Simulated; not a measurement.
How far is this BaMgH4 from the hull?

All numbers below come from DFT PBE, scalar-relativistic, plane waves, PAW. All cells share a 420 eV cutoff and Γ-centred k meshes spaced at most about 0.3 Å⁻¹ (2π included). No spin polarisation.

The zero of energy is the elements' standard structures at the same level (H₂ as a molecule); no fitted shifts are applied.

These are static total energies at zero pressure. With hydrogen, zero-point motion can shift formation energies by some tens of meV/atom.

The competitors are the elements and 9 reference phases of this chemical system (from databases or known types, among them Ba2Mg17, Ba2Mg3H10, Ba2MgH6, Ba6Mg23, Ba6Mg7H26, BaH2, BaMg, BaMg2), relaxed at the same level; other known phases may be missing.

The candidate was reached from: a relaxed cell, shaken at random and relaxed again.

```
Ba Mg H
1.0
     3.68743   -2.12300    0.00000
     3.68743    2.12300    0.00000
    -0.88854    0.00000    5.72206
Ba Mg H
1 1 4
Direct
  0.62435 0.62435 0.99069
  0.17495 0.17495 0.43565
  0.31176 0.31176 0.19189
  0.98181 0.98181 0.16801
  0.65926 0.65926 0.45531
  0.24686 0.24686 0.75681
```

The lowest competing mixture at this composition:

```csv
phase,space group,source,share of atoms,ΔE_f (eV/atom)
Ba6Mg7H26,Immm (No. 71),Materials Project,0.8125,-0.391
Ba2MgH6,P-3m1 (No. 164),Materials Project,0.1875,-0.456
```

Task: What are the hull's energy here, the candidate's formation energy and its margin?

Result: The hull lies at -0.403 eV/atom, the weighted sum of the last column. The candidate has -0.288 eV/atom, which is 115 meV/atom above it. The candidate matches no cell in the subsets of the Crystallography Open Database and the Materials Project at hand. It is metastable at best. Whether it is a true minimum wasn't tested by phonons.
